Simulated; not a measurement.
AlGaN2 in space group P-4m2 (No. 115; Al on 1c, Ga on 1a, N on 2g) under volume change, DFT-PBEsol with PAW potentials, shape and atoms relaxed at each volume.

```csv
V (Å³/atom),E − E(relaxed) (meV/atom),P (GPa),gap on the k-mesh (eV)
9.938,63.0,22.25,3.41
10.265,26.5,13.67,3.23
10.593,6.3,6.31,3.00
10.921,0.0,0.00,2.78
11.248,5.7,-5.41,2.56
11.576,21.6,-10.05,2.36
11.904,46.3,-14.02,2.16
```

Task: What does a third-order Birch–Murnaghan fit give for V₀, B₀ and B′?

Result: V₀ = 10.92 Å³/atom, B₀ = 194 GPa, B′ = 4.1.

Task: How does the gap respond to pressure, taking one straight line in ln V through all seven volumes?

Result: dE_g/d ln V ≈ -7 eV on average (the gap changes more slowly between the two smallest volumes than near equilibrium), so with B₀ from the fit dE_g/dP = −(dE_g/d ln V)/B₀ ≈ 36 meV/GPa (for the gap sampled on this mesh).

The workflow started from a Materials Project entry (that database holds measured and hypothetical structures alike); the Crystallography Open Database copy checked does not list it. With Al and Ga taken as one species the cell has the higher symmetry F-43m, so it may be an ordered model of a mixed-site phase. Its standing as an ambient phase is unchecked. The cell was relaxed with PBEsol under the symmetry of its start; whether a distortion lowers the energy is not shown. Spin–orbit coupling is left out wherever it is not named.

Potentials: the later of the program's two PAW sets.
